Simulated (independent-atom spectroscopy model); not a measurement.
# X-ray reflectivity of Zr / SiC

Calculated: specular X-ray reflectivity by Parratt recursion with Névot-Croce roughness and Henke factors; no beam divergence or background; θ is the grazing angle of incidence, not 2θ. Photon energy 8047.8 eV; layers from the top.

```tsv
layer	density (g/cm³)	thickness (nm)	roughness of its top (nm)
Zr	6.5	2.93	0.82
SiC	3.21	substrate	0.35
```

(θ (°), log₁₀ R): (0.100, -0.02), (0.150, -0.03), (0.200, -0.04), (0.250, -0.08), (0.300, -0.72), (0.350, -1.04), (0.400, -1.27), (0.450, -1.45), (0.500, -1.62), (0.550, -1.78), (0.600, -1.93), (0.650, -2.07), (0.700, -2.21), (0.750, -2.36), (0.800, -2.50), (0.850, -2.65), (0.900, -2.80), (0.950, -2.96), (1.000, -3.12), (1.050, -3.30), (1.100, -3.48), (1.150, -3.67), (1.200, -3.88), (1.250, -4.11), (1.300, -4.36), (1.350, -4.63), (1.400, -4.94), (1.450, -5.26), (1.500, -5.53), (1.550, -5.62), (1.600, -5.54), (1.650, -5.42), (1.700, -5.34), (1.750, -5.28), (1.800, -5.25), (1.850, -5.24), (1.900, -5.25), (1.950, -5.27), (2.000, -5.30), (2.050, -5.35), (2.100, -5.40), (2.150, -5.46), (2.200, -5.53), (2.250, -5.60), (2.300, -5.68), (2.350, -5.75), (2.400, -5.83), (2.450, -5.91), (2.500, -5.99), (2.550, -6.06), (2.600, -6.14), (2.650, -6.21), (2.700, -6.28), (2.750, -6.35), (2.800, -6.41), (2.850, -6.47), (2.900, -6.54), (2.950, -6.60), (3.000, -6.66), (3.050, -6.72)

The reflectivity stays below one half from 0.3° on. Away from its ends the grid shows 1 minimum deeper than 0.02 in log₁₀ R, and log₁₀ R is -6.7 at 3.05°.
